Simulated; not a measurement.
Polymorphs of Bi, each relaxed with plane-wave PAW r²SCAN:

A: A7 (α-As type) (R-3m)
a = b = 4.5339 Å, c = 12.3740 Å, α = β = 90.00°, γ = 120.00°

```
atom  site  symmetry       x       y       z
----  ----  --------  ------  ------  ------
Bi      6c        3m  0.0000  0.0000  0.2316
```

B: P4/nmm
a = 4.589 Å, b = 4.589 Å, c = 3.266 Å, α = 90.00°, β = 90.00°, γ = 90.00°

```csv
atom,site,symmetry,x,y,z
Bi,2c,4mm,0.5000,0.0000,0.4742
```

**Question.** Rank these by energy per atom at 0 K (lowest first), as r²SCAN gives it.

**Answer.** A (+0 meV/atom), B (+65 meV/atom)

Not the usual ambient phase: B. All cells were relaxed under the symmetry of their starts (and spin orders); stability against distortions was not tested throughout. Scalar-relativistic: spin–orbit coupling is off unless named, which matters more the heavier the elements.

Energies hold the estimated change up to a 700 eV cutoff; steps of a few meV lie near the error of the meshes.

Potentials: the later of the program's two PAW sets.
